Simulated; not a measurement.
# Calculated O-17 NMR of the central transition for SnO₂

Cell: a computed structure from the Materials Project (it need not be an observed phase), whose atoms a relaxation with PBE at fixed cell left in place.

```yaml
crystal:
  lattice:
    - [4.76482, 0.00000, 0.00000]
    - [0.00000, 4.76482, 0.00000]
    - [0.00000, 0.00000, 3.20750]
  atoms:
    - { symbol: Sn, position: [0.50000, 0.50000, 0.50000] }
    - { symbol: Sn, position: [0.00000, 0.00000, 0.00000] }
    - { symbol: O, position: [0.19403, 0.80597, 0.50000] }
    - { symbol: O, position: [0.80597, 0.19403, 0.50000] }
    - { symbol: O, position: [0.30597, 0.30597, 0.00000] }
    - { symbol: O, position: [0.69403, 0.69403, 0.00000] }
```

Atoms are numbered from 1 in the order listed; like atoms form one site, named after its first atom.

Computed with an electronic-structure code: DFT, PBE, plane waves and PAW, scalar-relativistic, 420 eV cutoff, Γ-centred 7×7×10 k-points, Fermi–Dirac smearing 0.01 eV.

O-17 has I = 5/2 and Q = -25.58 mb (Pyykkö 2018); at 23.5 T its Larmor frequency is ν₀ = 135.7 MHz. Only the quadrupole interaction is simulated: positions count from each site's isotropic chemical shift, and J coupling is left out, as are shift anisotropy and dipolar coupling, which fast spinning averages.

Simulated pattern of one O site (fast magic-angle spinning, Gaussian broadening 0.09 kHz):

(offset (kHz), height): (-5.139, 0), (-4.928, 4), (-4.717, 6), (-4.506, 6), (-4.295, 7), (-4.084, 7), (-3.873, 7), (-3.662, 8), (-3.451, 8), (-3.240, 37), (-3.029, 76), (-2.818, 70), (-2.607, 53), (-2.396, 48), (-2.185, 45), (-1.974, 45), (-1.763, 46), (-1.552, 49), (-1.341, 55), (-1.130, 67), (-0.919, 100), (-0.708, 73), (-0.497, 22), (-0.286, 0)

**Question.** Which |C_Q| and η does the pattern imply?

**Answer.** The pattern spans 4.42 kHz before broadening and its centre of gravity is at -1.99 kHz, which fixes P_Q; the places of the horns and steps fix η. That gives P_Q = 6.70 MHz, |C_Q| = 6.68 MHz and η = 0.13. The sign of C_Q can't be read from the pattern.

At O V_zz stands upright on the plane through its three neighbours (within 1°).

At this cell the PBE pressure is 7 GPa, so with PBE the cell would grow if it were relaxed. The entry's cell may itself be off. Without spin–orbit coupling (the program notes it for Sn) the gradients can shift by some per cent, and by up to a factor of two, as the program warns.

The relaxation (2 steps) took 30 s of wall time (29 s of CPU time) and 0.45 GiB at its peak, on 1 thread of Arm Neoverse N1 (aarch64; 36 cores open to the job, memory cap 3.0 GiB, no GPU), a shared host with a load of 0.9 a core.
